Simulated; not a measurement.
Starting cell, Mg₂Ge (anti-fluorite):

```xyz
3
Lattice="0.0000 3.2106 3.2106 3.2106 0.0000 3.2106 3.2106 3.2106 0.0000" Properties=species:S:1:pos:R:3 pbc="T T T"
Ge     0.0000     0.0000     0.0000
Mg     1.6053     1.6053     1.6053
Mg     4.8159     4.8159     4.8159
```

Scan: atom 2 (Mg, nearest neighbour Ge at 2.780 Å; its periodic images, 4.5 Å or more away, move with it) is displaced along Cartesian [110], direction (0.707, 0.707, 0.000) in Cartesian axes, by s. The other atoms stay.

The numbers are results of PBE (plane waves to 420 eV, PAW, scalar-relativistic), not measurements. k mesh 7×7×7 (Γ-centred), Fermi-Dirac smearing 0.05 eV. E stands for the smeared free energy. As the smearing reaches across the gap at some points, energies and forces of such displacements shift with the k mesh and the smearing. Mg2Ge was relaxed with its symmetry unable to fall. The zero of ΔE is the undisplaced structure. The last digit holds for this mesh only.

```csv
s (Å),ΔE (meV/cell)
-0.280,withheld
-0.224,99.1
-0.168,55.4
-0.112,24.5
-0.056,6.1
0.000,0.0
0.056,6.1
0.112,24.5
0.168,55.4
0.224,99.1
0.280,withheld
```

Question: Fit an even polynomial form (powers 2, 4) to the given rows and predict ΔE at s = 0.280.

Answer: Least squares on the 9 given rows: ΔE = (1947)·s² + (568.9)·s⁴, in meV/cell with s in Å; root-mean-square residual 0.01 meV/cell. At 0.280 the fit gives 156.1 meV/cell; the calculation gives 156.0 meV/cell, so the extrapolation is off by 0.1 (+0.1 %). The quadratic term alone would give 152.6 meV/cell.

(For displaced atoms, the force is minus the slope of the energy, and its curvature is a force constant, which sets phonon frequencies.)
